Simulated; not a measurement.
**Li₃Ag: what symmetry allows forces and stress to be**

```
CELL_PARAMETERS angstrom
0.00000 3.20195 3.20195
3.20195 0.00000 3.20195
3.20195 3.20195 0.00000
ATOMIC_POSITIONS crystal
Li 0.25000 0.25000 0.25000
Li 0.75000 0.75000 0.75000
Li 0.50000 0.50000 0.50000
Ag 0.96487 0.03513 0.03513
```

Computed with an electronic-structure code, DFT PBEsol, scalar-relativistic, plane waves, PAW.

Settings: cutoff 420 eV, Γ-centred mesh 10×10×10 on the computed 4-atom cell, Gaussian smearing of 0.10 eV; no spin polarisation.

This distorted cell has space group I4mm, with 8 operations.

Task: Without a calculation: in which directions can each atom feel a force?

Result: A force must be left unchanged by every operation that keeps its atom in place, so it lies in the space that those operations leave fixed. Atoms that the group maps onto each other feel forces of one size.
```tsv
atom	site symmetry	operations at the site	equivalent to atom	allowed force (Cartesian)
Li1	2mm.	4	1	along (1.00, 0.00, 0.00)
Li2	2mm.	4	1	along (1.00, 0.00, 0.00)
Li3	4mm	8	3	along (1.00, 0.00, 0.00)
Ag4	4mm	8	4	along (1.00, 0.00, 0.00)
```

That leaves 3 independent force components of 12, tied by 1 condition that the forces sum to zero, so 2 remain. A relaxation in this cell that keeps the symmetry moves the atoms in these directions alone.

Task: And the stress tensor?

Result: It must be invariant under the point group, which leaves 2 independent components: yz, xz, xy vanish; yy = zz.

Task: Do the computed values obey this?

Result: Yes. Forces (eV/Å):
```
Li1  0.235  0.000  0.000
Li2  0.235  0.000  0.000
Li3  0.008  0.000  0.000
Ag4 -0.478  0.000  0.000
```

Stress (GPa, compression positive, xx yy zz yz xz xy): -0.08 0.11 0.11 0.00 0.00 0.00. The program imposes the same operations on density, forces and stress, so this confirms the analysis and is no independent test of the calculation.

Timing: the PBEsol single point behind this (4 atoms in its input) needed 5.8 s of wall time on one thread (processor not recorded). The command was `dft run input.yaml --threads 1 --pin off --max-ram 1331MiB --backend cpu --events-out ev --progress --plain --runs-dir out`. The program was a development build.
